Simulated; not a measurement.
Input file for the unnamed code:

Unnamed-code input:
```yaml
crystal:
  lattice:
    - [6.8740422237, 0.0, 0.0]
    - [-3.4370211119, 5.9530951924, 0.0]
    - [0.0, 0.0, 6.7079490708]
  atoms:
    - { symbol: C, position: [0.5400260556, 0.6665875233, 0.75] }
    - { symbol: C, position: [0.7445872596, 0.6666182356, 0.75] }
    - { symbol: C, position: [0.5400260556, 0.8734385324, 0.75] }
    - { symbol: C, position: [0.7445872596, 0.077969024, 0.75] }
    - { symbol: C, position: [0.3334124767, 0.8734385324, 0.75] }
    - { symbol: C, position: [0.3333817644, 0.077969024, 0.75] }
    - { symbol: C, position: [0.1265614676, 0.6665875233, 0.75] }
    - { symbol: C, position: [0.922030976, 0.6666182356, 0.75] }
    - { symbol: C, position: [0.1265614676, 0.4599739444, 0.75] }
    - { symbol: C, position: [0.922030976, 0.2554127404, 0.75] }
    - { symbol: C, position: [0.3334124767, 0.4599739444, 0.75] }
    - { symbol: C, position: [0.3333817644, 0.2554127404, 0.75] }
    - { symbol: C, position: [0.8734385324, 0.3334124767, 0.25] }
    - { symbol: C, position: [0.077969024, 0.3333817644, 0.25] }
    - { symbol: C, position: [0.8734385324, 0.5400260556, 0.25] }
    - { symbol: C, position: [0.077969024, 0.7445872596, 0.25] }
    - { symbol: C, position: [0.6665875233, 0.5400260556, 0.25] }
    - { symbol: C, position: [0.6666182356, 0.7445872596, 0.25] }
    - { symbol: C, position: [0.4599739444, 0.3334124767, 0.25] }
    - { symbol: C, position: [0.2554127404, 0.3333817644, 0.25] }
    - { symbol: C, position: [0.4599739444, 0.1265614676, 0.25] }
    - { symbol: C, position: [0.2554127404, 0.922030976, 0.25] }
    - { symbol: C, position: [0.6665875233, 0.1265614676, 0.25] }
    - { symbol: C, position: [0.6666182356, 0.922030976, 0.25] }
kpoints:
  mp_grid: { grid: [5, 5, 4] }
basis: { xc_grid: 2 }
hamiltonian:
  xc: pbe
  dispersion: d3bj
  pseudopotentials: { kind: paw }
scf:
  occupations: { method: gaussian, width: 0.01 }
relax:
  f_tol: 0.01
  max_steps: 60
  cell: { stress_tol: 0.03 }
output: { eigenvalues: true }
```

Output (shortened):

```
Relaxation: its limit of steps is 60 (relax.max_steps)
Pseudopotentials: kind: paw
Pseudopotential: C, paw, valence charge 4
Functional definition: PBE
Crystal: 24 atoms, lattice volume = 274.502 Å³
Basis set: ecut = 420 eV, 5351 PW (Γ), exchange–correlation on 96×96×90 points (8 copies of the dense FFT grid, shifted against one another)
Bands: 72, of which v1, the nominal top of the filled ones, is band 48 counted from 1 (47 counted from 0)
Symmetry: 24 space group operations
Space group: P63/mmc (ITA 194), of the structure as read, at distance tolerance 6.5e-5 Å
k-points: 15 of 100
Initial wavefunctions: pseudopotential atomic-orbital guess
Eigensolver: davidson
Functional: x = pbe(κ = 0.804, μ = 0.2195149727645171), c = pbe(β = 0.06672455060314922)
all-band conjugate gradients solve this SCF's bands
SCF 1 converged in 7 iterations: F = -6010.205886 eV  dr2 = 6.21e-9
relax step   1: F+E_penalty+E_count = -6010.20588567 eV  Δ(F+E_penalty+E_count) = +0.000e0 eV  max|allowed force component| = 4.958e-2 eV/Å  Δτ_max = 0.0000 Å  P = -0.015 GPa  Ω = 274.502 Å³  (7 SCF iters, dr2 threshold 1.00e-7 eV, accepted)
density extrapolation: transplant  |δρ|_rms = 9.192e-2 e/Å³  SAD shift = 5.098e-4 e/Å³
Crystal: 24 atoms, lattice volume = 274.758 Å³
Initial density: handed on by an earlier stage of this run
Initial wavefunctions: those handed on with the density
SCF 2 converged in 4 iterations: F = -6010.205303 eV  dr2 = 1.18e-7
relax step   2: F+E_penalty+E_count = -6010.20530334 eV  Δ(F+E_penalty+E_count) = +5.823e-4 eV  max|allowed force component| = 1.533e-2 eV/Å  Δτ_max = 0.0002 Å  P = -0.017 GPa  Ω = 274.758 Å³  energy of the carried Pulay correction = -7.081e-4 eV  (4 SCF …
density extrapolation: transplant  |δρ|_rms = 9.186e-2 e/Å³  SAD shift = 1.948e-4 e/Å³
Crystal: 24 atoms, lattice volume = 274.676 Å³
SCF 3 converged in 4 iterations: F = -6010.205561 eV  dr2 = 6.11e-9
relax step   3: F+E_penalty+E_count = -6010.20556106 eV  Δ(F+E_penalty+E_count) = -2.577e-4 eV  max|allowed force component| = 1.288e-3 eV/Å  Δτ_max = 0.0002 Å  P = +0.001 GPa  Ω = 274.676 Å³  energy of the carried Pulay correction = -4.802e-4 eV  (4 SCF …
Crystal: 24 atoms, lattice volume = 274.676 Å³
Initial wavefunctions: pseudopotential atomic-orbital guess (no wavefunctions were taken with the density)
SCF 4 converged in 5 iterations: F = -6010.205796 eV  dr2 = 4.48e-11
relax step   4: F+E_penalty+E_count = -6010.20579614 eV  Δ(F+E_penalty+E_count) = -2.351e-4 eV  max|allowed force component| = 1.277e-3 eV/Å  Δτ_max = 0.0000 Å  P = +0.004 GPa  Ω = 274.676 Å³  stress off target by 6.03e-2 GPa  SCF on the basis re-selected at …
density extrapolation: transplant  |δρ|_rms = 9.188e-2 e/Å³  SAD shift = 9.796e-4 e/Å³
Crystal: 24 atoms, lattice volume = 275.216 Å³
Basis set: ecut = 420 eV, 5363 PW (Γ), exchange–correlation on 96×96×90 points (8 copies of the dense FFT grid, shifted against one another)
SCF 5 converged in 6 iterations: F = -6010.204201 eV  dr2 = 2.19e-9
relax step   5: F+E_penalty+E_count = -6010.20420112 eV  Δ(F+E_penalty+E_count) = +1.595e-3 eV  max|allowed force component| = 8.914e-3 eV/Å  Δτ_max = 0.0001 Å  P = +0.017 GPa  Ω = 275.216 Å³  energy of the carried Pulay correction = -1.698e-3 eV  (6 SCF …
Crystal: 24 atoms, lattice volume = 275.216 Å³
SCF 6 converged in 5 iterations: F = -6010.206297 eV  dr2 = 3.07e-11
relax step   6: F+E_penalty+E_count = -6010.20629692 eV  Δ(F+E_penalty+E_count) = -2.096e-3 eV  max|allowed force component| = 8.887e-3 eV/Å  Δτ_max = 0.0000 Å  P = +0.023 GPa  Ω = 275.216 Å³  stress off target by 2.71e-2 GPa  SCF on the basis re-selected at …
SCF converged after 5 iterations
Stability not checked: this state was not tested for a lower state beside it, because too few of the mixer's solves of this state at the end of the SCF gave a …
Free energy (F): -6010.206297 eV
Harris-Foulkes:  -6010.206297 eV  (|F-HF|=3.64e-12)
Internal energy: -6010.206297 eV  (E = F + TS)
E sigma→0 (E₀):  -6010.206297 eV
Fermi energy:    3.703585 eV
--- Per-component energies (eV) ---
  E_band       = -452.989236
  E_kinetic    = 2150.165003
  E_local      = -4458.803554  (includes V_loc(G=0)·N_el)
  E_nonlocal   = 663.953401
  E_hartree    = 1379.847934
  E_xc         = -1136.348967
  E_vxc        = -1404.476951  (∫ρ·V_xc dr)
  E_paw        = -2384.629264  (= ΣΔE_a)
  E_vpaw       = -163.523417  (= ΣTr[D̂ρ^β])
  E_aug_tail   = 0.000197  (compensation charges beyond the density's cutoff)
  E_ewald      = -2221.201641
  E_disp       = -3.189408  (pairwise vdW)
  E_smearing   =  0.000000  (= −TS)
  E_closure    =  0.000000  (closes the sum)
  Σ components = -6010.206297   (vs F -6010.206297, Δ=0.00e0)
--- Forces (eV/Å), atoms counted from 1 ---
  atom   1  C     -0.00282147     0.00049329     0.00000000
  atom   2  C     -0.00888750    -0.00036291     0.00000000
  atom   3  C     -0.00098354    -0.00269011     0.00000000
  atom   4  C     -0.00475804    -0.00751534     0.00000000
  atom   5  C      0.00098354    -0.00269011     0.00000000
  atom   6  C      0.00475804    -0.00751534     0.00000000
  atom   7  C      0.00282147     0.00049329     0.00000000
  atom   8  C      0.00888750    -0.00036291     0.00000000
  atom   9  C      0.00183793     0.00219682     0.00000000
  atom  10  C      0.00412946     0.00787826     0.00000000
  atom  11  C     -0.00183793     0.00219682     0.00000000
  atom  12  C     -0.00412946     0.00787826     0.00000000
  atom  13  C     -0.00282147    -0.00049329     0.00000000
  atom  14  C     -0.00888750     0.00036291     0.00000000
  atom  15  C     -0.00183793    -0.00219682     0.00000000
  atom  16  C     -0.00412946    -0.00787826     0.00000000
  atom  17  C      0.00183793    -0.00219682     0.00000000
  atom  18  C      0.00412946    -0.00787826     0.00000000
  atom  19  C      0.00282147    -0.00049329     0.00000000
  atom  20  C      0.00888750     0.00036291     0.00000000
  atom  21  C      0.00098354     0.00269011     0.00000000
  atom  22  C      0.00475804     0.00751534     0.00000000
  atom  23  C     -0.00098354     0.00269011     0.00000000
  atom  24  C     -0.00475804     0.00751534     0.00000000
  max |Σ_I F_I| component: 2.52e-17 eV/Å
--- Stress (GPa, compression-positive) ---
        0.027121       0.000000       0.000000
        0.000000       0.027121       0.000000
        0.000000       0.000000       0.015563
  P = ⅓ Tr σ = 0.0233 GPa (0.233 kbar)
  The stress holds the Pulay correction. Without it, at fixed plane waves, as pw.x and ABINIT print it: P = -0.4184 GPa
  The stress includes an estimate of the error left by incomplete SCF convergence (largest component 0.0001 GPa).
--- Band table (eV; the first three rows and the last of 15) ---
  k-point 0: bands = ["-14.6691", "-14.4766", "-12.3165", "-12.3165", "-12.2181", "-12.2181", "-11.2939", "-11.2939", "-11.1710", "-11.1710", "-10.5373", "-10.5334", "-7.4975", "-7.4975", "-7.4129", "-7.4129", "-7.0746", "-6.9128", "-5.7769", "-5.7668", …
  k-point 1: bands = ["-14.6416", "-14.5055", "-12.2989", "-12.2989", "-12.2286", "-12.2286", "-11.2826", "-11.2826", "-11.1951", "-11.1951", "-10.5388", "-10.5363", "-7.4853", "-7.4853", "-7.4256", "-7.4256", "-7.0516", "-6.9372", "-5.7756", "-5.7687", …
  k-point 2: bands = ["-14.5742", "-14.5742", "-12.2602", "-12.2602", "-12.2602", "-12.2602", "-11.2453", "-11.2453", "-11.2453", "-11.2453", "-10.5396", "-10.5396", "-7.4555", "-7.4555", "-7.4555", "-7.4555", "-6.9950", "-6.9950", "-5.7723", "-5.7723", …
  k-point 14: bands = ["-14.4138", "-14.4138", "-12.8791", "-12.8791", "-12.6763", "-12.6763", "-10.7909", "-10.7909", "-10.2492", "-10.2492", "-9.8340", "-9.8340", "-8.8214", "-8.8214", "-8.3851", "-8.3851", "-7.2071", "-7.2071", "-5.3612", "-5.3612", …
  band table: 72 of 72 bands, residual norms ≤ 1.0e-3 eV
--- Relaxed structure (4 steps of the walk, 4 accepted, 2 SCFs on fresh bases) ---
  F+E_penalty+E_count = -6010.20629692 eV   max|allowed force component| = 8.887e-3 eV/Å   (the final SCF, on the basis selected at the relaxed cell)
to start a new deck from the relaxed geometry:
  cell:  # Å, volume = 275.2160 Å³
    - [6.873183530361358, 2.8864043430771163e-11, -3.4704660823156625e-19]
    - [-3.436591765205676, 5.952351542151317, 1.73523304117045e-19]
    - [-3.3866113961114806e-19, 0.0, 6.727089346251969]
  atoms:
    - { symbol: C, position: [0.5400910811040542, 0.6665948514270704, 0.7500000000000001] }
    - { symbol: C, position: [0.7445912685420726, 0.6666797206916498, 0.7500000000000001] }
    - { symbol: C, position: [0.5400910811040543, 0.8734962296769839, 0.7500000000000001] }
    - { symbol: C, position: [0.7445912685420727, 0.07791154785042276, 0.7500000000000001] }
    - { symbol: C, position: [0.3334051485729297, 0.873496229676984, 0.7500000000000001] }
    - { symbol: C, position: [0.3333202793083503, 0.07791154785042276, 0.7500000000000001] }
    - { symbol: C, position: [0.12650377032301602, 0.6665948514270703, 0.7500000000000001] }
    - { symbol: C, position: [0.9220884521495776, 0.6666797206916499, 0.7500000000000001] }
    - { symbol: C, position: [0.12650377032301607, 0.4599089188959457, 0.7500000000000001] }
    - { symbol: C, position: [0.9220884521495774, 0.2554087314579274, 0.7500000000000001] }
    - { symbol: C, position: [0.33340514857292963, 0.45990891889594565, 0.7500000000000001] }
    - { symbol: C, position: [0.3333202793083502, 0.25540873145792736, 0.7500000000000001] }
    - { symbol: C, position: [0.8734962296769839, 0.33340514857292963, 0.25000000000000006] }
    - { symbol: C, position: [0.07791154785042277, 0.33332027930835023, 0.25000000000000006] }
    - { symbol: C, position: [0.8734962296769839, 0.5400910811040543, 0.25000000000000006] }
    - { symbol: C, position: [0.07791154785042281, 0.7445912685420727, 0.25000000000000006] }
    - { symbol: C, position: [0.6665948514270704, 0.5400910811040543, 0.25000000000000006] }
    - { symbol: C, position: [0.6666797206916497, 0.7445912685420724, 0.25000000000000006] }
    - { symbol: C, position: [0.45990891889594576, 0.33340514857292963, 0.25000000000000006] }
    - { symbol: C, position: [0.2554087314579274, 0.3333202793083502, 0.25000000000000006] }
    - { symbol: C, position: [0.4599089188959456, 0.1265037703230161, 0.25000000000000006] }
    - { symbol: C, position: [0.2554087314579274, 0.9220884521495771, 0.25000000000000006] }
    - { symbol: C, position: [0.6665948514270702, 0.12650377032301607, 0.25000000000000006] }
    - { symbol: C, position: [0.6666797206916498, 0.922088452149577, 0.25000000000000006] }
```

Cost: around 2.5 core-minutes (rough) on shared cores.

Space group P6_3/mmc. The start of the workflow was typed in or built on a structure type. The crystal is not graphite but a stack of flat γ-graphyne sheets (six-membered carbon rings joined by C≡C links), two per cell and shifted against each other. This stacking is hypothetical. Symmetry was held in the PBE+D3(BJ) relaxation; its stability against distortions is not shown here.

Potentials: the later of the program's two PAW sets.

The unnamed code is a plane-wave DFT program.
